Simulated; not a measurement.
Total density of states per atom from plane-wave PAW PBEsol, in 0.25 eV bins, energy from the valence-band maximum:

```tsv
E (eV)	states/eV/atom
-7.10	0.00
-6.85	0.02
-6.60	0.05
-6.35	0.09
-6.10	0.22
-5.85	0.44
-5.60	0.32
-5.35	0.00
-5.10	0.00
-4.85	0.00
-4.60	0.00
-4.35	0.11
-4.10	0.57
-3.85	0.59
-3.60	0.25
-3.35	0.39
-3.10	0.76
-2.85	0.64
-2.60	0.19
-2.35	1.10
-2.10	0.67
-1.85	0.65
-1.60	0.95
-1.35	0.78
-1.10	0.35
-0.85	1.51
-0.60	1.11
-0.35	1.49
-0.10	0.47
0.15	0.00
0.40	0.00
0.65	0.00
0.90	0.00
1.15	0.00
1.40	0.00
1.65	0.00
1.90	0.00
2.15	0.00
2.40	0.01
2.65	0.02
2.90	0.03
3.15	0.04
3.40	0.05
3.65	0.08
3.90	0.13
4.15	0.18
4.40	0.44
4.65	0.17
4.90	0.00
5.15	0.00
5.40	0.00
5.65	0.00
5.90	0.00
6.15	0.00
6.40	0.25
6.65	0.57
6.90	0.42
```

**Question.** Which compound is it?
A. B2O3, P3_121 (B on 6c, O on 6c, O on 3a)
B. Mg2SnO4, spinel
C. Bi2TeO2, I4/mmm (Bi on 4e, O on 4d, Te on 2a)
D. VO2, C2/m (Pearson symbol mS24)

**Answer.** B, Mg2SnO4, spinel. Top 1 eV of the valence band: O 2p 98 %. Bottom 1 eV of the conduction band: Sn 5s 31 %, O 2p 31 %, O 2s 18 %, Mg 3s 16 %. Projections are on Löwdin-orthogonalised atomic valence shells; empty p or d shells of many metals are not among them.

Space group Fd-3m (spinel). The cell is a constructed one: a structure type filled with these elements; the Crystallography Open Database copy checked does not list it. Whether it is the stable phase at ambient conditions was not checked. Symmetry was held in the PBEsol relaxation; whether a distortion lowers the energy is not shown. Scalar-relativistic: spin–orbit coupling is off unless named, which matters more the heavier the elements.

Potentials: the earlier of the program's two PAW sets. The files were generated under PBE; for other functionals the program regenerates the frozen cores, and for LDA and PBEsol the local potential too.
